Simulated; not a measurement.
# Co2SiGe3: course of a relaxation

These are results of DFT PBEsol, scalar-relativistic, plane waves, PAW, not measurements. (420 eV cutoff, 10×10×8 k-mesh, Gaussian smearing of 0.10 eV, no spin polarisation)

What was changed: 3 of 4 Si sites taken by Ge, cell and atoms relaxed.

Command:

```bash
dft run input.yaml --threads 1 --pin off --max-ram 2560MiB --backend cpu --events-out ev --progress --plain --runs-dir out
```

Input:

```yaml
crystal:
  lattice:
    - [2.7592730791, 2.7592730791, 0.0]
    - [-2.7592730791, 2.7592730791, 0.0]
    - [0.0, 0.0, 5.5185461583]
  atoms:
    - { symbol: Co, position: [0.5, 0.5, 0.5] }
    - { symbol: Co, position: [0.0, 0.0, 0.0] }
    - { symbol: Ge, position: [0.5, 0.0, 0.25] }
    - { symbol: Ge, position: [0.0, 0.5, 0.75] }
    - { symbol: Ge, position: [0.5, 0.0, 0.75] }
    - { symbol: Si, position: [0.0, 0.5, 0.25] }
basis:
  ecutwfc: 420
kpoints:
  mp_grid: { grid: [10, 10, 8] }
hamiltonian:
  xc: pbesol
scf:
  occupations: { method: gaussian, width: 0.1 }
output:
  forces: true
  stress: true
  eigenvalues: true
relax:
  adjacent_minimum: "off"
  f_tol: 0.015
  max_steps: 60
  cell: { stress_tol: 0.15 }
```

F is the free energy. Steps run on the plane waves of an earlier cell, but the last one, and at times one on the way, on a freshly chosen basis, so a repeated geometry can differ a little in energy.

Steps:

```csv
step,F − F(1) (eV),largest force component (eV/Å),V (Å³/atom),P (GPa)
1,0.0000,0.591,14.005,0.30
2,-0.0189,0.375,14.024,0.06
3,-0.0317,0.007,14.006,0.34
4,-0.0317,0.001,14.054,-0.18
5,-0.0318,0.000,14.038,0.00
6,-0.0319,0.000,14.038,0.00
```

Relaxed structure:

```cif
data_structure
_symmetry_space_group_name_H-M 'P 1'
_symmetry_Int_Tables_number 1
_cell_length_a 3.9021
_cell_length_b 3.9021
_cell_length_c 5.5316
_cell_angle_alpha 90.000
_cell_angle_beta 90.000
_cell_angle_gamma 90.000
_cell_volume 84.23
loop_
_atom_site_label
_atom_site_type_symbol
_atom_site_fract_x
_atom_site_fract_y
_atom_site_fract_z
_atom_site_occupancy
Co1 Co 0.50000 0.50000 0.49025 1
Co2 Co 0.00000 0.00000 0.00975 1
Ge1 Ge 0.50000 0.00000 0.25000 1
Ge2 Ge 0.00000 0.50000 0.75000 1
Ge3 Ge 0.50000 0.00000 0.75000 1
Si1 Si 0.00000 0.50000 0.25000 1
```

It takes space group P-4m2 (No. 115, tetragonal). Conventional cell: a = 3.902 Å, b = 3.902 Å, c = 5.532 Å, α = 90.00°, β = 90.00°, γ = 90.00°. Around Co (site symmetry 2mm) lie 6 Ge at 2.36 to 2.42 Å and 2 Si at 2.36 Å. Ge (site symmetry -4m2) is surrounded by 4 Co at 2.42 Å and 4 Ge at 2.76 Å and 2 Si at 2.77 Å. Around Ge (site symmetry -4m2) lie 4 Co at 2.42 Å and 6 Ge at 2.76 to 2.77 Å. Si (site symmetry -4m2) has 4 Co at 2.36 Å as nearest neighbours.

The run converged. Time: 8 min on 1 thread of Arm Neoverse N1 (shared host), peak memory 0.58 GiB.